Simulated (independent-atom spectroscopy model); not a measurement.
# TiSe: microprobe k-ratios

Material: TiSe, density 6.175 g/cm³ (from a cell in the Crystallography Open Database). Simulated microprobe data: single-scattering Monte Carlo (8000 tracks, Dirac elastic cross sections, Joy-Luo stopping), k-ratios against notional pure-element standards, absorption on the way out, no fluorescence or Coster-Kronig feeding. H to Be give no line.

Beam 20 keV at normal incidence, take-off angle 40°.

```
 line  mass share (%)  k-ratio  k / mass fraction  escaping fraction  mean depth (nm)
Ti Kα            37.8    0.374               0.99               0.89              430
Se Lα            62.2    0.485               0.78               0.51              490
```

Run: 1.1 s of CPU time on 1 thread of Intel(R) Xeon(R) Processor @ 2.60GHz (shared host), peak memory 0.87 GiB. The time includes the standards where they had not yet been cached.
